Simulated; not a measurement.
BaTiO₃:
```
CELL_PARAMETERS angstrom
      0.00000     2.82906    -2.83947
      0.00000     2.82906     2.83947
      3.94977     0.00000     0.00000
ATOMIC_POSITIONS crystal
  Ba 0.99625 0.00375 0.00000
  Ti 0.48346 0.51654 0.50000
  O  0.50971 0.98135 0.50000
  O  0.01865 0.49029 0.50000
  O  0.51204 0.48796 0.00000
```

Relaxed with PBEsol. Special points in fractions of this cell's reciprocal vectors: Γ (0.000, 0.000, 0.000); Y (-0.500, 0.500, 0.000); C0 (-0.498, 0.502, 0.000); Σ0 (0.498, 0.498, 0.000); Z (0.000, 0.000, 0.500); A0 (0.498, 0.498, 0.500); E0 (-0.498, 0.502, 0.500); T (-0.500, 0.500, 0.500); S (0.000, 0.500, 0.000); R (0.000, 0.500, 0.500).

**Question.** List the band energies nearest the valence-band maximum at these points for PBEsol with spin–orbit coupling (plane waves, PAW).

**Answer.** In eV from the valence-band maximum; about four levels below and three above (degenerate sets whole), none deeper than 8.9 eV; points with the same levels are listed once.

| k | below | above |
|---|---|---|
| Γ | -0.36 -0.36 -0.28 -0.28 | 2.15 2.15 2.34 2.34 |
| Y | -0.77 -0.77 -0.19 -0.19 | 3.81 3.81 3.86 3.86 |
| Z | -1.08 -1.08 -0.94 -0.94 | 2.52 2.52 3.76 3.76 |
| A0 | -0.02 -0.02 0.00 0.00 | 4.40 4.40 4.43 4.43 |
| S | -0.88 -0.88 -0.73 -0.73 | 2.36 2.36 3.79 3.79 |
| R | -0.80 -0.80 -0.05 -0.05 | 3.85 3.85 3.87 3.87 |

Space group Amm2. This is a known low-temperature phase of the composition, computed here at zero pressure and temperature. The PBEsol relaxation kept the symmetry of its start; whether a distortion lowers the energy is not shown. The run is not spin-polarised.

Potentials: the earlier of the program's two PAW sets. The files were generated under PBE; for other functionals the program regenerates the frozen cores, and for LDA and PBEsol the local potential too.
